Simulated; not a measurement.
ScCuS₂ (space group P3m1)

```xyz
4
Lattice="3.6993 0.0000 0.0000 -1.8497 3.2037 0.0000 0.0000 0.0000 5.9089" Properties=species:S:1:pos:R:3 pbc="T T T"
Sc     0.0000     0.0000     0.0271
Cu     0.0000     2.1358     2.3442
S      1.8497     1.0679     1.5651
S      0.0000     2.1358     4.5890
```

This relaxed cell (volume V₀) is scaled evenly in all directions, its shape held. The atoms relax within the cell's symmetry.

The numbers are results of PBEsol (plane waves to 420 eV, PAW, scalar-relativistic), not measurements. k mesh 10×10×6 (Γ-centred), Fermi-Dirac smearing 0.05 eV. Energies are smeared free energies. Stress and pressure are positive under compression. With the shape held, the modulus is that of even scaling; a crystal free to change shape is softer. ScCuS2 is run without spin polarisation. ScCuS2 was relaxed with its symmetry unable to fall. The zero of ΔE is the relaxed starting cell.

```
V (Å³/atom)  ΔE (meV/atom)
-----------  -------------
15.757            withheld
16.195                34.3
16.632                14.5
17.070                 3.5
17.508                 0.0
17.945                 3.2
18.383                12.1
18.821                26.0
19.258                44.3
```

**Question.** Fit a third-order Birch-Murnaghan form (E₀, V₀, B₀, B₀′ free) to the given rows and predict ΔE at V = 15.757.

**Answer.** Least squares on the 8 given rows: ΔE = E₀ + (9V₀B₀/16)·y²·[2 + (B₀′ − 4)y], y = (V₀/V)^(2/3) − 1, with V₀ = 17.507 Å³/atom, B₀ = 96.65 GPa (160.2 GPa = 1 eV/Å³; the term in eV is multiplied by 1000), B₀′ = 4.56, E₀ = 0.02 meV/atom; root-mean-square residual 0.02 meV/atom. At 15.757 the fit gives 64.2 meV/atom; the calculation gives 64.1 meV/atom, so the extrapolation is off by 0.1 (+0.2 %). For the pressure the fit gives 13.0 GPa against the computed 12.9 GPa.

(Under strain, the slope of the energy per volume gives the stress and its curvature an elastic modulus.)
